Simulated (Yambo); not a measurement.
```
CELL_PARAMETERS angstrom
      4.45493    -2.43793     0.00000
      4.45493     2.43793     0.00000
     -3.35898     0.00000     8.04757
ATOMIC_POSITIONS crystal
  O  0.42070 0.17090 0.30877
  O  0.57930 0.82910 0.69123
  O  0.82910 0.57930 0.19123
  O  0.17090 0.42070 0.80877
  O  0.04505 0.95495 0.75000
  O  0.95495 0.04505 0.25000
  O  0.00000 0.50000 0.50000
  O  0.50000 0.00000 0.00000
  Si 0.04966 0.32572 0.31317
  Si 0.95034 0.67428 0.68683
  Si 0.67428 0.95034 0.18683
  Si 0.32572 0.04966 0.81317
```

Response from Yambo on norm-conserving LDA (Quantum ESPRESSO, 84 Ry, no spin-orbit coupling) bands: 4×4×2 mesh, 134 bands, 3 Ry local-field block, 0.2 eV broadening.

**Question.** Give the static electronic dielectric constant without and with local fields along each axis.

**Answer.** 
```
field along  ε(0), independent particles  ε(0), RPA with local fields  refractive index √ε
-----------  ---------------------------  ---------------------------  -------------------
x                                   2.36                         2.22                 1.49
y                                   2.37                         2.22                 1.49
z                                   2.38                         2.21                 1.49
```
Electronic (clamped-ion) response only. LDA gaps are usually too small, which raises these values. Convergence of the RPA response with its 4×4×2 mesh was not tested. x, y and z are Cartesian axes of the cell as given.

Geometry of the Materials Project entry, not relaxed at this level.

This is not the ordinary phase of the substance.
